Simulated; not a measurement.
NbAs (NbAs type, space group I4_1md)

```
CELL_PARAMETERS angstrom
     -1.72903     1.72903     5.88217
      1.72903    -1.72903     5.88217
      1.72903     1.72903    -5.88217
ATOMIC_POSITIONS crystal
  Nb 0.99911 0.99911 0.00000
  Nb 0.74911 0.24911 0.50000
  As 0.41689 0.41689 0.00000
  As 0.16689 0.66689 0.50000
```

In this cell atom 4 (As, nearest neighbour Nb at 2.624 Å; its periodic images, 3.5 Å or more away, move with it) is moved by s along Cartesian z, unit vector (0.000, 0.000, 1.000); all other atoms and the cell stay fixed.

All values below come from r2SCAN (plane waves to 500 eV, PAW, scalar-relativistic). k mesh 15×15×15 (Γ-centred), Fermi-Dirac smearing 0.05 eV. E stands for the smeared free energy. With partly filled bands, energies and forces of such displacements shift with the k mesh and the smearing. At this level the bands of NbAs touch or barely overlap. NbAs is run without spin polarisation. NbAs was relaxed with its symmetry unable to fall. Relaxed NbAs has the space group of a phase filed in the COD or a table of measured cells, and wasn't matched to it further. The zero of ΔE is the undisplaced structure. The last digit holds for this mesh only.

```tsv
s (Å)	ΔE (meV/cell)
-0.520	2250.1
-0.416	1391.6
-0.312	755.5
-0.208	323.6
-0.104	77.8
0.000	0.0
0.104	71.7
0.208	273.8
0.312	586.1
0.416	986.2
0.520	1449.6
```

Q: What force constant k = d²E/ds² at s = 0 does the table give?

A: 14 eV/Å². It is the second difference of the nearest points, corrected with the next pair.

Q: With k = 13.83 eV/Å² from the forces, is the well harmonic out to s = 0.520 Å?

A: ½ks² = 1870 meV/cell against the computed 1450 meV/cell, so the well is softer than harmonic there.

(For displaced atoms, the force is minus the slope of the energy, and its curvature is a force constant, which sets phonon frequencies.)
